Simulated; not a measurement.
The slice is one period of a {110} plane through atoms; its size isn't given.

The numbers are results of PBEsol (plane waves to 420 eV, PAW, scalar-relativistic), not measurements. These are valence fields of a PAW run, semicore shells included where kept as valence: close to a nucleus they are smooth pseudo fields.

```
|12232221222322|
|33322111112233|
|33321100011233|
|33221000001223|
|33221000001223|
|33221000001223|
|33321100011233|
|33322111112233|
|12232221222322|
|01333222223331|
|12333333333332|
|33333344433333|
|33333466643333|
|33334689864333|
|33334699964333|
|33334689864333|
|33333466643333|
|33333344433333|
|12333333333332|
|01333222223331|
```
Scale: ten equal steps from -1.52 (start of '0') to 1.78 (end of '9'), in the order '0123456789'. Values: log₁₀ of the valence density in e/Å³. The map has 14 points along u (one character each, u = 0 at the left) and 20 along v (v = 0 in the bottom row). The scale is logarithmic, as a density can span decades between atoms and voids.

```
|xxxx--****==--::--==****--xx|
|====++++==::......::==++++==|
|%%%%**==::..      ..::==**%%|
|%%%%**--..          ..--**%%|
|%%##++--..          ..--++##|
|%%%%**--..          ..--**%%|
|%%%%**==::..      ..::==**%%|
|====++++==::......::==++++==|
|xxxx--****==--::--==****--xx|
|xxxx==%%%%++==--==++%%%%==xx|
|xxxx##@@%%++--::--++%%@@##xx|
|==**@@@@**--::::::--**@@@@**|
|%%@@@@##--::--==--::--##@@@@|
|%%%%%%==::--xxxxxx--::==%%%%|
|%%%%**--::==xxxxxx==::--**%%|
|%%%%%%==::--xxxxxx--::==%%%%|
|%%@@@@##--::--==--::--##@@@@|
|==**@@@@**--::::::--**@@@@**|
|xxxx##@@%%++--::--++%%@@##xx|
|xxxx==%%%%++==--==++%%%%==xx|
```
Scale: ten equal steps from 0.01 (start of ' ') to 0.75 (end of '@'), in the order ' .:-=+*#%@'. Values: electron localisation function (ELF). The map has 14 points along u (two characters each, u = 0 at the left) and 20 along v (v = 0 in the bottom row). Points within 0.5 Å of a nucleus are blanked (x), as the pseudised field means little there.

Task: Which relaxed crystal do these maps come from?
(A) NiSi₂ (fluorite type, space group Fm-3m)
(B) hypothetical Ag₂S (anti-fluorite)
(C) HfO₂ (fluorite)

Result: A, NiSi₂ (fluorite type, space group Fm-3m). Atoms on the slice: Ni at (0.50, 0.25); Si at (0.00, 0.00); Si at (0.00, 0.50)

Ag2S was placed on the fluorite prototype; in this space group it isn't among the measured cells at hand, so it is a hypothetical phase, unless it forms under other conditions; the measured ambient cells at hand have space group No. 14. All were relaxed with their symmetry unable to fall. At this level the bands of Ag2S touch or barely overlap. HfO2 is run without spin polarisation. NiSi2 is run without spin polarisation. Spin-orbit coupling is left out. This is a high-temperature form of HfO2.
